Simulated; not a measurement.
Here is the system:

MoSe2:
```cif
data_Mo2Se4
_chemical_formula_sum 'Mo2 Se4'
_space_group_name_H-M_alt 'P63/mmc'
_space_group_IT_number 194
_space_group_name_Hall '-P 6c 2c'
_cell_length_a 3.30774
_cell_length_b 3.30774
_cell_length_c 13.16883
_cell_angle_alpha 90.000
_cell_angle_beta 90.000
_cell_angle_gamma 120.000
loop_
_atom_site_label
_atom_site_type_symbol
_atom_site_symmetry_multiplicity
_atom_site_Wyckoff_symbol
_atom_site_fract_x
_atom_site_fract_y
_atom_site_fract_z
_atom_site_occupancy
Mo1 Mo 2 d 0.66667 0.33333 0.25000 1
Se1 Se 4 f 0.33333 0.66667 0.12430 1
```

This is the r²SCAN+D4-relaxed structure.

All from r²SCAN+D4 in a plane-wave PAW code, unless another level is named. Give the electronic dielectric constant ε∞ (DFPT).

15.9 (xx = yy), 6.55 (zz).

Predict the Born charges (a third of the trace).

Mo -1.33, Se +0.67 e.

Give the static dielectric constant ε0 (ions relaxed, cell fixed).

16.3 (xx = yy), 6.61 (zz).

Space group P6_3/mmc. The r²SCAN+D4 relaxation kept the symmetry of its start. No spin polarisation was allowed. Scalar-relativistic: spin–orbit coupling is off unless named, which matters more the heavier the elements.

Potentials: the later of the program's two PAW sets.
